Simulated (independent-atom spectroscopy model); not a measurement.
**X-ray reflectivity of MoSe₂ / TaN / Pt / MgO**

Simulated: specular X-ray reflectivity by Parratt recursion with Névot-Croce roughness and Henke factors; no beam divergence or background; θ is the grazing angle of incidence, not 2θ. Photon energy 6930.3 eV; layers from the top.

```csv
layer,density (g/cm³),thickness (nm),roughness of its top (nm)
MoSe₂,6.6,23,0.5
TaN,14.11,11.2,0.73
Pt,20.64,2.15,0.52
MgO,3.58,substrate,0.72
```

| θ (°) | log₁₀ R |
| --- | --- |
| 0.08 | -0.01 |
| 0.11 | -0.02 |
| 0.14 | -0.02 |
| 0.17 | -0.02 |
| 0.2 | -0.03 |
| 0.23 | -0.04 |
| 0.26 | -0.05 |
| 0.29 | -0.06 |
| 0.32 | -0.07 |
| 0.35 | -0.09 |
| 0.38 | -0.14 |
| 0.41 | -0.30 |
| 0.44 | -2.71 |
| 0.47 | -0.40 |
| 0.5 | -0.42 |
| 0.53 | -0.90 |
| 0.56 | -0.83 |
| 0.59 | -0.67 |
| 0.62 | -1.08 |
| 0.65 | -2.60 |
| 0.68 | -1.75 |
| 0.71 | -2.30 |
| 0.74 | -1.63 |
| 0.77 | -1.22 |
| 0.8 | -1.28 |
| 0.83 | -1.77 |
| 0.86 | -2.30 |
| 0.89 | -1.92 |
| 0.92 | -2.02 |
| 0.95 | -3.07 |
| 0.98 | -2.48 |
| 1.01 | -1.93 |
| 1.04 | -1.93 |
| 1.07 | -2.27 |
| 1.1 | -2.44 |
| 1.13 | -2.12 |
| 1.16 | -2.06 |
| 1.19 | -2.33 |
| 1.22 | -3.12 |
| 1.25 | -3.07 |

The reflectivity stays below one half from 0.44° on. Away from its ends the grid shows 8 minima deeper than 0.02 in log₁₀ R, and log₁₀ R is -3.1 at 1.25°.
